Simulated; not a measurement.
Formation energies at 0 K from r²SCAN in a plane-wave PAW code, against the elements in the same set-up, with no fitted corrections:

| phase | ΔH_f (eV/atom) |
|---|---|
| Al2Au, fluorite or antifluorite type | -0.485 |
| AlAu4, P2_13 (Al on 4a, Au on 4a, Au on 12b) | -0.214 |

### Question
Is AlAu, CsCl type stable against these phases and the elements? Estimate its formation energy too.

### Answer
Its ΔH_f is -0.228 eV/atom. The lowest competing mixture is 0.64 Al2Au + 0.36 AlAu4 (fractions of atoms) at -0.389 eV/atom, so it lies 161 meV/atom above it and would decompose. The full set behind this holds at least three quarters of the ordered compounds of these elements in the selection from the Crystallography Open Database that was checked; others could change the result.

Standing as an ambient phase not checked: AlAu, CsCl type; AlAu4, P2_13 (Al on 4a, Au on 4a, Au on 12b). Unstable at this level: AlAu, CsCl type. All cells were relaxed under the symmetry of their starts (and spin orders); stability against distortions was not tested throughout. Scalar-relativistic: spin–orbit coupling is off unless named, which matters more the heavier the elements.

Potentials: the later of the program's two PAW sets.

Formation energies count from the lowest solids of the elements computed at the same level, not from gases.
